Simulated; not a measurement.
The slice is one period of a (0001) plane through atoms; its size isn't given.

Computed with LDA (plane waves to 420 eV, PAW, scalar-relativistic). Near the nuclei the fields are pseudised (PAW); where an atom keeps semicore shells as valence, they peak there.

```
|9999997744220000002244779999|
|9999886633110000001133668899|
|8877664422000000000022446677|
|5544332211000000000011223344|
|2222111100000000000000111122|
|1111110000000000000000001111|
|1111110011111122111111001111|
|1111111122334455443322111111|
|1111112244667788776644221111|
|1111113366889999998866331111|
|0011224477999999999977442211|
|0000225588999999999988552200|
|0000224477999999999977442200|
|0000113366889999998866331100|
|0000002244667788776644220000|
|0000001122334455443322110000|
|0000000011112222221111000000|
|0000000000111111111100000000|
|2211111100111111111100111111|
|5544332211111111111111223344|
|8877664422111111111122446677|
|9999886633111111111133668899|
|9999997744221100112244779999|
|9999998855220000002255889999|
```
Scale: ten equal steps from -0.71 (start of '0') to 0.72 (end of '9'), in the order '0123456789'. Values: log₁₀ of the valence density in e/Å³. The map has 14 points along u (two characters each, u = 0 at the left) and 24 along v (v = 0 in the bottom row). The scale is logarithmic, as a density can span decades between atoms and voids.

```
|xxxx@@@@==    ..    ==@@@@xx|
|@@@@@@##::  ..::..  ::##@@@@|
|@@@@##--    ::--::    --##@@|
|==--..    ..--==--..    ..--|
|        ..::::--::::..      |
|............      ..........|
|====--..              ..--==|
|++==::    ..======..    ::==|
|==--..  ::##@@@@@@##::  ..--|
|--::  ..##@@@@@@@@@@##..  ::|
|::..  --@@@@xxxxxx@@@@--  ..|
|..    ==@@@@xxxxxx@@@@==    |
|..    ==@@@@xxxxxx@@@@==    |
|::..  ::##@@@@@@@@@@##::  ..|
|--::    --##@@@@@@##--    ::|
|==--..    ..--==--..    ..--|
|--::::..              ..::::|
|    ......................  |
|        ..--======--..      |
|====..    ::==++==::    ..==|
|@@@@##::  ..--==--..  ::##@@|
|@@@@@@##..  ::--::  ..##@@@@|
|xxxx@@@@--  ..::..  --@@@@xx|
|xxxx@@@@==    ..    ==@@@@xx|
```
Scale: ten equal steps from 0.17 (start of ' ') to 0.77 (end of '@'), in the order ' .:-=+*#%@'. Values: electron localisation function (ELF). The map has 14 points along u (two characters each, u = 0 at the left) and 24 along v (v = 0 in the bottom row). Points within 0.4 Å of a nucleus are blanked (x), as the pseudised field means little there.

### Question
Which relaxed crystal do these maps come from?
(A) Nb₂AlC (space group P6_3/mmc)
(B) Ti₂AlC (space group P6_3/mmc)
(C) LiNbO₂ (space group P6_3/mmc)

### Answer
A, Nb₂AlC (space group P6_3/mmc). Atoms on the slice: Nb at (0.00, 0.00); Nb at (0.50, 0.50)

All were relaxed with their symmetry unable to fall. LiNbO2 is run without spin polarisation and with no Hubbard U. Nb2AlC is run without spin polarisation. This structure of Nb2AlC comes from the Materials Project and wasn't matched to a measured cell, so whether it has been observed is unchecked. This structure of Ti2AlC comes from the Materials Project and wasn't matched to a measured cell, so whether it has been observed is unchecked. Ti2AlC is run without spin polarisation.
